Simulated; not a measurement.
Given:

VSb:
```cif
data_Sb2V2
_chemical_formula_sum 'V2 Sb2'
_space_group_name_H-M_alt 'P 1'
_space_group_IT_number 1
_cell_length_a 4.07416
_cell_length_b 4.07416
_cell_length_c 5.50227
_cell_angle_alpha 90.000
_cell_angle_beta 90.000
_cell_angle_gamma 120.000
loop_
_space_group_symop_operation_xyz
  'x, y, z'
loop_
_atom_site_label
_atom_site_type_symbol
_atom_site_fract_x
_atom_site_fract_y
_atom_site_fract_z
_atom_site_occupancy
V1 V 0.00000 0.00000 0.00000 1
V2 V 0.00000 0.00000 0.50000 1
Sb1 Sb 0.66667 0.33333 0.25000 1
Sb2 Sb 0.33333 0.66667 0.75000 1
```
The run is spin-polarised.

This is the PBEsol-relaxed structure.

Problem. All from plane-wave PAW PBEsol, unless another level is named. Estimate the magnetic order.

Solution. ferromagnetic.

Space group P6_3/mmc (NiAs type). The first step of the workflow began from a Materials Project structure, measured or hypothetical; the Crystallography Open Database copy checked does not list it. Whether it is the stable phase at ambient conditions was not checked. Symmetry was held in the PBEsol relaxation; its stability against distortions is not shown here. The final state is ferromagnetic, chosen from 5 collinear starts compared on coarse meshes (ties went to the first, and starts can fall back to one state), not a proven ground state. The program gave a warning on the electronic state, which may not be the lowest. Spin–orbit coupling is left out wherever it is not named.

Potentials: the later of the program's two PAW sets.
